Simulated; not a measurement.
Input and command of a calculation (plane waves; scalar-relativistic PAW potentials unless the input names others):

```yaml
crystal:
  lattice:
    - [-0.004956361, 4.7444543539, -3.1936069183]
    - [0.004956361, -4.7444543539, -3.1936069183]
    - [-4.7444543539, 0.004956361, 3.1936069183]
  atoms:
    - { symbol: Ru, position: [0.0, 0.0, 1.0] }
    - { symbol: Ru, position: [0.5, 0.5, 1.0] }
    - { symbol: Zr, position: [0.25, 0.75, 0.5] }
    - { symbol: Zr, position: [0.75, 0.25, 0.5] }
    - { symbol: O, position: [0.5, 0.2002911975, 0.7002911975] }
    - { symbol: O, position: [0.0, 0.7002911975, 0.7002911975] }
    - { symbol: O, position: [0.5704912775, 0.75, 0.8204912775] }
    - { symbol: O, position: [0.0704912775, 0.25, 0.8204912775] }
    - { symbol: O, position: [0.5, 0.7997088025, 0.2997088025] }
    - { symbol: O, position: [0.0, 0.2997088025, 0.2997088025] }
    - { symbol: O, position: [0.9295087225, 0.75, 0.1795087225] }
    - { symbol: O, position: [0.4295087225, 0.25, 0.1795087225] }
basis:
  ecutwfc: 420
kpoints:
  mp_grid: { grid: [8, 8, 8] }
hamiltonian:
  xc: pbe
scf:
  occupations: { method: gaussian, width: 0.1 }
  max_iter: 1
output:
  forces: true
  eigenvalues: true
  stress: true
```

```bash
dft run input.yaml --threads 2 --pin off --max-ram 5120MiB --backend cpu --events-out ev --progress --plain --runs-dir out
```

Abridged log:
```
Basis set: ecut = 420 eV, 2795 PW (Γ), exchange–correlation on 80×80×80 points (8 copies of the dense FFT grid, shifted against one another)
Bands: 64, of which v1, the nominal top of the filled ones, is band 52 counted from 1 (51 counted from 0)
Symmetry: 16 space group operations
k-points: 95 of 512
SCF iter   1: F=—  HF=-24669.575754 eV  |F-HF|=—  |Δ(HF+E_count)|=         —  Δρ=8.14e-3  dr2=5.70e-2  ethr=1.77e-3  ⟨swp⟩=5.5  Hψ=54979  notcnv=0
```

Question: What should be changed?

Answer: The fault is too few SCF iterations (scf.max_iter: not typed → 1, the first being the value of the sound run). Setting it back cures it. The log, from which this was withheld above, says: «Error: did not converge after 1 iterations: dr2 = 5.70e-2 (threshold 1.00e-7), under the density mixer `msr1`, which `scf.mixing.algorithm: auto` chose by the deck's other keys (type `scf.mixing.algorithm: msr1` to keep it); raise `scf.max_iter`, which need not help a stalled SCF, or adjust the mixing (`scf.mixing`) or, under a smearing, its width (`scf.occupations.width` …» The run stopped without converging. A reference run on usual settings, whose relaxation ended at this geometry, converged, and the end of its own relaxation has pressure 0.10 GPa, largest force 0.007 eV/Å, no gap on the mesh.

Time: 12 s on 2 threads of Arm Neoverse V1, on a shared host, peak memory 0.82 GiB.